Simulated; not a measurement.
HPbBrO:
```
HPbBrO
1.0
    7.18763     0.00000     0.00000
    0.00000     3.99114     0.00000
    0.00000     0.00000     9.84284
H Pb Br O
4 4 4 4
Direct
  0.28670   0.25000   0.61627
  0.71330   0.75000   0.38373
  0.21330   0.75000   0.11627
  0.78670   0.25000   0.88373
  0.19815   0.25000   0.91341
  0.80185   0.75000   0.08659
  0.30185   0.75000   0.41341
  0.69815   0.25000   0.58659
  0.05520   0.75000   0.67875
  0.94480   0.25000   0.32125
  0.44480   0.25000   0.17875
  0.55520   0.75000   0.82125
  0.37484   0.25000   0.53996
  0.62516   0.75000   0.46004
  0.12516   0.75000   0.03996
  0.87484   0.25000   0.96004
```

Tensor components refer to the Cartesian frame of this cell.

Give the high-frequency dielectric tensor and the Born effective charge tensors of the independent atoms from DFPT, DFT-LDA with PAW potentials.


ε∞:
```
5.32  0.00  0.00
0.00  5.71  0.00
0.00  0.00  5.61
```
Z* of atom 1 (H), rows: field, columns: displacement, in e:
```
 0.45   0.00  -0.25
 0.00   0.57   0.00
-0.18   0.00   0.42
```
Z* of atom 5 (Pb), rows: field, columns: displacement, in e:
```
 3.36   0.00  -0.07
 0.00   3.89   0.00
-0.05   0.00   3.21
```
Z* of atom 9 (Br), rows: field, columns: displacement, in e:
```
-1.59   0.00  -0.08
 0.00  -1.75   0.00
-0.16   0.00  -2.02
```
Z* of atom 13 (O), rows: field, columns: displacement, in e:
```
-2.22   0.00  -0.35
 0.00  -2.70   0.00
-0.52   0.00  -1.60
```


Space group Pnma. The workflow started from a Materials Project entry (that database holds measured and hypothetical structures alike); the Crystallography Open Database copy checked does not list it. Its standing as an ambient phase is unchecked. Symmetry was held in the LDA relaxation; phonons on a q-mesh show no instability. Computed without a dispersion correction. Scalar-relativistic: spin–orbit coupling is off unless named, which matters more the heavier the elements.

Potentials: the later of the program's two PAW sets.
